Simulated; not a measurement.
SrRuO₃:
```
SrRuO3
1.0
    3.96193     0.00000     0.00000
    0.00000     3.96193     0.00000
    0.00000     0.00000     3.96193
Sr Ru O
1 1 3
Direct
  0.50000   0.50000   0.50000
  0.00000   0.00000   0.00000
  0.50000   0.00000   0.00000
  0.00000   0.50000   0.00000
  0.00000   0.00000   0.50000
```
The run is spin-polarised; directions of the spins, atom by atom: 0 ↑ 0 0 0.

Relaxed with PBE.

Problem. Give the Bader charges and basin volumes of the independent atoms, DFT-PBE with PAW potentials.

Solution. 

| atom | Bader charge (e) | Bader volume (Å³) |
|---|---|---|
| Sr1 | +1.61 | 16.1 |
| Ru2 | +1.74 | 10.6 |
| O3 | -1.12 | 11.8 |

Space group Pm-3m (cubic perovskite). The first step of the workflow began from a Materials Project structure, measured or hypothetical; the Crystallography Open Database copy checked does not list it. COD files the formula under space group No. 62. Its standing as an ambient phase is unchecked. Symmetry was held in the PBE relaxation; its stability against distortions is not shown here. Magnetic state: ferromagnetic, chosen from 4 collinear starts compared on coarse meshes (ties went to the first, and starts can fall back to one state), not a proven ground state. No Hubbard U is applied.

Potentials: the later of the program's two PAW sets.
